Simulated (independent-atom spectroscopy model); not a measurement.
# Dy₂MgNi₂: ion backscattering

Material: Dy₂MgNi₂, density 7.824 g/cm³ (from a DFT-relaxed cell). Simulated ion backscattering from a thin film (Rutherford cross sections with L'Ecuyer screening, mean atomic weights, no energy loss or resonances); ideal resolution, and atoms about as light as the ion give no peak.

Input settings:

```yaml
task: "rbs"
elements: ["Dy", "Mg", "Ni"]
counts: [2, 1, 2]
density: 7.824   # g/cm^3
ion: "H"
ion_energy: 0.2   # MeV
scattering_angle: 165   # deg
```

Conditions: 0.2 MeV ¹H ions, scattering angle 165°.

```csv
energy (keV),assignment,relative intensity,kinematic factor,cross section (b/sr)
169.9,Mg,1.8,0.8496,4.78
186.9,Ni,18.8,0.9347,25.7
195.2,Dy,100.0,0.9759,136
```

Task: How do the shares of the listed intensity compare with the atomic fractions?

Result: Dy: 82.9 % of the intensity, 40.0 % of the atoms; Ni: 15.6 % of the intensity, 40.0 % of the atoms; Mg: 1.5 % of the intensity, 20.0 % of the atoms. The Rutherford cross section grows roughly as Z².
